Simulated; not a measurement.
Here is the system:

ZrMo$_{2}$:
```xyz
6
Lattice="0.0000 3.8055 3.8055 3.8055 0.0000 3.8055 3.8055 3.8055 0.0000" Properties=species:S:1:pos:R:3 pbc="T T T"
Mo     0.9514     0.9514     0.9514
Mo     0.9514     2.8542     2.8542
Mo     2.8542     2.8542     0.9514
Mo     2.8542     0.9514     2.8542
Zr     3.8055     3.8055     3.8055
Zr     5.7083     5.7083     5.7083
```

This is the PBE-relaxed structure.

Question: All from PBE in a plane-wave PAW code, unless another level is named. Give the formation energy from the elements (no fitted shifts).

Answer: -0.14 eV/atom.

Question: Give the density of states at the Fermi level.

Answer: 0.55 states/eV per atom (mean over ±0.08 eV).

Space group Fd-3m (cubic Laves (MgCu2 type)). The workflow started from an entry of the Crystallography Open Database (COD). Whether it is the stable phase at ambient conditions was not checked. The PBE relaxation kept the symmetry of its start; whether a distortion lowers the energy is not shown. The run is not spin-polarised. The references are the lowest solids computed at this level, not always the standard phases. Scalar-relativistic: spin–orbit coupling is off unless named, which matters more the heavier the elements.

Potentials: the later of the program's two PAW sets.
